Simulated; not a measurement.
LaN:
```xyz
2
Lattice="0.0000 2.7733 2.7733 2.7733 0.0000 2.7733 2.7733 2.7733 0.0000" Properties=species:S:1:pos:R:3 pbc="T T T"
N      1.3866     1.3866     1.3866
La     0.0000     0.0000     0.0000
```

x, y and z are the axes in which the lattice vectors are written.

Problem. Give the high-frequency dielectric tensor and the Born effective charge tensors of the independent atoms from DFPT, the unnamed program at the PBEsol level (PAW).

Solution. 
ε∞:
```
8.46  0.00  0.00
0.00  8.46  0.00
0.00  0.00  8.46
```
Z* of atom 1 (N), rows: field, columns: displacement, in e:
```
-3.68   0.00   0.00
 0.00  -3.68   0.00
 0.00   0.00  -3.68
```
Z* of atom 2 (La), rows: field, columns: displacement, in e:
```
3.68  0.00  0.00
0.00  3.68  0.00
0.00  0.00  3.68
```

Born charges measure polarisation by displacement and can exceed static charges by far.

Space group F-43m (zinc blende). The start of the workflow was typed in or built on a structure type; neither database checked (COD, Materials Project) lists it. COD files the formula under space group No. 225, so this cell is another polymorph or a model. Whether it is the stable phase at ambient conditions was not checked. The PBEsol relaxation kept the symmetry of its start; phonons on a q-mesh show no instability. Scalar-relativistic: spin–orbit coupling is off unless named, which matters more the heavier the elements.

Potentials: the earlier of the program's two PAW sets. The files were generated under PBE; for other functionals the program regenerates the frozen cores, and for LDA and PBEsol the local potential too.
